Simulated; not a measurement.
The relaxed structure here is a generated cell of InAs: the first start was made by placing the elements on the sites of a structure type, and the end was not matched to a known phase here, so it may be hypothetical. Known forms of InAs include space group No. 216.

The end point of a relaxation of InAs. Space group P6₃/mmc (No. 194), NiAs type. Calculation: PBE (plane waves to 420 eV, PAW, scalar-relativistic).

```xyz
4
Lattice="4.0252 0.0000 0.0000 -2.0126 3.4859 0.0000 0.0000 0.0000 6.8763" Properties=species:S:1:pos:R:3 pbc="T T T"
In     0.0000     0.0000     0.0000
In     0.0000     0.0000     3.4381
As     0.0000     2.3239     1.7191
As     2.0126     1.1620     5.1572
```

For InAs, the volume per atom is 24.12 Å³ and the band gap comes out as no gap (metallic). The density of states at the Fermi level comes out as about 0.42 states/eV/atom (0.05 eV Fermi–Dirac broadening, 13×13×7 k-mesh) and the shortest distances is As–In 2.89 Å; In–In 3.44 Å. The k-mesh comes out as 13×13×7.

Band energies at high-symmetry points (eV from the Fermi level; labels of this space group; no spin-orbit coupling), from −5 eV up to 4.4 eV:

```
point                                          energies
-----  ------------------------------------------------
Γ                -1.07 -0.48 -0.21 -0.21 0.34 0.34 2.06
M      -4.18 -3.63 -3.42 -2.03 0.18 1.16 1.88 2.16 3.33
K                   -3.50 -2.74 -2.74 -2.71 -2.40 -2.40
A             -4.46 -4.46 0.09 0.09 0.09 0.09 1.73 1.73
L         -1.67 -1.67 -1.22 -1.22 -0.10 -0.10 3.72 3.72
H           -3.83 -3.83 -0.26 -0.26 1.04 1.04 2.31 2.31
```

No spin polarisation in the result.

The run could not lose the symmetry of its start, so the end can be a saddle point.

All atoms sit on sites fixed by symmetry, so only the cell could relax.
